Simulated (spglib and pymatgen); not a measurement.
Space group Cmcm (No. 63); a = 3.994 Å, b = 9.907 Å, c = 3.667 Å, α = β = γ = 90.00°

```tsv
atom	site	symmetry	x	y	z
Sc	4c	m2m	0.0000	0.1392	0.7500
Si	4c	m2m	0.0000	0.5806	0.2500
```

Question: Describe the stacking of atomic layers parallel to (110) and the surface mesh of an ideal cut.

Answer: Surface mesh 3.667 Å × 5.341 Å, angle 90.0°, area 19.59 Å². The stacking repeats (up to a lateral shift) every 3.704 Å. Layers (atoms within 0.1 Å grouped), per mesh:

```json
[
 {"layer": "1", "height (Å)": "0.00", "atoms": "Sc", "gap to next (Å)": "1.03"},
 {"layer": "2", "height (Å)": "1.03", "atoms": "Sc", "gap to next (Å)": "1.04"},
 {"layer": "3", "height (Å)": "2.07", "atoms": "Si", "gap to next (Å)": "0.60"},
 {"layer": "4", "height (Å)": "2.67", "atoms": "Si", "gap to next (Å)": "1.04"}
]
```

The structure is the DFT-relaxed one (GGA, GGA+U or r2SCAN) of Materials Project entry mp-9969. Analysis: spglib and pymatgen, 0.01 Å.
